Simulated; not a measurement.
A starting guess for Hf₃Si:

```yaml
crystal:
  lattice:
    - [0.00000, 3.74481, 3.74481]
    - [3.74481, 0.00000, 3.74481]
    - [3.74481, 3.74481, 0.00000]
  atoms:
    - { symbol: Si, position: [0.00000, 0.00000, 0.00000] }
    - { symbol: Hf, position: [0.50000, 0.50000, 0.50000] }
    - { symbol: Hf, position: [0.25000, 0.25000, 0.25000] }
    - { symbol: Hf, position: [0.75000, 0.75000, 0.75000] }
```

What pressure does PBE (plane waves, PAW) find here?

-18.8 GPa.

Cell and atoms are relaxed under the start's symmetry. What changes?

The volume shrinks by 25.9 % and the energy changes by -516 meV/atom; space group Fm-3m. Structure at the end of this first relaxation, on a coarse k-mesh:
```yaml
crystal:
  lattice:
    - [0.00000, 3.38828, 3.38828]
    - [3.38828, 0.00000, 3.38828]
    - [3.38828, 3.38828, 0.00000]
  atoms:
    - { symbol: Si, position: [0.00000, 0.00000, 0.00000] }
    - { symbol: Hf, position: [0.50000, 0.50000, 0.50000] }
    - { symbol: Hf, position: [0.25000, 0.25000, 0.25000] }
    - { symbol: Hf, position: [0.75000, 0.75000, 0.75000] }
```

The cell is a constructed one: a structure type filled with these elements; neither database checked (COD, Materials Project) lists it. Its standing as an ambient phase is unchecked. Symmetry was held in the PBE relaxation; whether a distortion lowers the energy is not shown. No spin polarisation was allowed. Spin–orbit coupling is left out wherever it is not named.

Potentials: the later of the program's two PAW sets.
